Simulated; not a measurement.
# VSe₇ and its competing phases

Computed with DFT PBE, scalar-relativistic, plane waves, PAW. Settings: cutoff 420 eV, Γ-centred meshes spaced at most about 0.3 Å⁻¹, and about 0.25 Å⁻¹ or finer for metals (2π included), Gaussian smearing. Spin is collinear in cells that carry moments; the others ran without spin or lost their moments.

Energies over the elements count from the elements' standard structures at the same level, with no fitted energy shifts.

These are static total energies at zero pressure. No dispersion correction is applied, so the spacing and binding between layers, chains or molecules are poorly described (V2Se9 C2/c). No Hubbard U is applied to the 3d shell of V. The reference form of Se is held partly by dispersion forces, which this level lacks. Another magnetic order may lie lower.

The competitors are the elements and 6 reference phases of this chemical system (from databases or known types: V2Se9, V3Se4, V5Se4, V5Se8, VSe, VSe2), relaxed at the same level; other known phases may be missing.

The candidate was reached from: random cell.

```yaml
crystal:
  lattice:
    - [5.58028, 0.00000, 0.00000]
    - [0.00000, 5.58028, 0.00000]
    - [0.00000, 0.00000, 5.58028]
  atoms:
    - { symbol: V, position: [0.00000, 0.00000, 0.00000] }
    - { symbol: Se, position: [0.00000, 0.50000, 0.50000] }
    - { symbol: Se, position: [0.50000, 0.00000, 0.50000] }
    - { symbol: Se, position: [0.50000, 0.50000, 0.00000] }
    - { symbol: Se, position: [0.50000, 0.00000, 0.00000] }
    - { symbol: Se, position: [0.00000, 0.50000, 0.00000] }
    - { symbol: Se, position: [0.00000, 0.00000, 0.50000] }
    - { symbol: Se, position: [0.50000, 0.50000, 0.50000] }
```

Problem. Is it stable, and against what?

Solution. Not stable. Its formation energy is 0.073 eV/atom. The lowest competing mixture at this composition is this:

| phase | space group | source | share of atoms | ΔE_f (eV/atom) |
| --- | --- | --- | --- | --- |
| Se | - | element | 0.3125 | 0.000 |
| V2Se9 | C2/c (No. 15) | Materials Project | 0.6875 | -0.417 |

The mixture lies at -0.287 eV/atom, and the candidate lies 0.36 eV/atom above it. The candidate matches no cell in the subsets of the Crystallography Open Database and the Materials Project at hand. A phase this far over the hull is unlikely to be made. It carries parallel moments up to 2.6 μB.
